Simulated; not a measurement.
One starting cell of ZrN (a generated cell, ZrN placed in the FeSi structure type) was relaxed twice with the program (plane waves, PAW, scalar-relativistic): with PBEsol at 420 eV and with PBE at 420 eV. The PBEsol result:

ZrN has the cubic space group Fm-3m (No. 225), the rock salt structure, Pearson symbol cF8. Conventional cell: a = 4.5528 Å, b = 4.5528 Å, c = 4.5528 Å, α = 90.00°, β = 90.00°, γ = 90.00°. Zr on 4a has 6 N at 2.276 Å (octahedral). N on 4b is surrounded by 6 Zr at 2.276 Å (octahedral). (Neighbours: up to the widest gap in distance over summed covalent radii, below 1.35, at either atom; cation-cation and far metal-metal contacts left out.)
(The calculation used a cell of 2 atoms; values per cell refer to that cell.)

```tsv
quantity	PBEsol	PBE
space group	Fm-3m	Fm-3m
volume (Å³/atom)	11.80	(withheld)
a (Å)	4.553	(withheld)
gap (eV, no spin-orbit coupling)	0.00	(withheld)
```

Problem. What does PBE give for the same quantities?

Solution. 
- volume (Å³/atom), PBE: 12.13
- a (Å), PBE: 4.595
- gap (eV, no spin-orbit coupling), PBE: 0.00

Both levels end in the same structure; PBE's volume is 2.8 % larger. Neither column is exact.

No spin polarisation in the result. The relaxed primitive cell holds an odd number of electrons. A magnetic state may lie lower.

The run could not lose the symmetry of its start; a randomly shaken copy of 4 atoms returns to this structure.

The program is an electronic-structure code.
